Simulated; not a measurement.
A generated cell, not matched to a known phase here, of AlIr: Pm-3m (No. 221), cP2, CsCl type; a = 2.989 Å, b = 2.989 Å, c = 2.989 Å, α = 90.00°, β = 90.00°, γ = 90.00°; Ir 1b (0.500, 0.500, 0.500); Al 1a (0.000, 0.000, 0.000). Calculation: PBEsol (plane waves to 420 eV, PAW, scalar-relativistic). Element references, the lowest calculated here: Ir (Fm-3m), Al (Fm-3m).

Predict the formation energy of this Pm-3m form of AlIr from the elements from PBEsol.

-0.93 eV/atom.

A lower structure of this composition may exist.

Static energies, no anion corrections, no zero-point energy. Values are rounded to 0.01 eV/atom. Not shown to be the ambient phase of their composition (a lower form may be missing, and a cell relaxed within its start's symmetry can be a saddle point): AlIr (Pm-3m). Spin-orbit coupling is missing from these energies, which matters for elements this heavy. The compounds carry no spin polarisation.
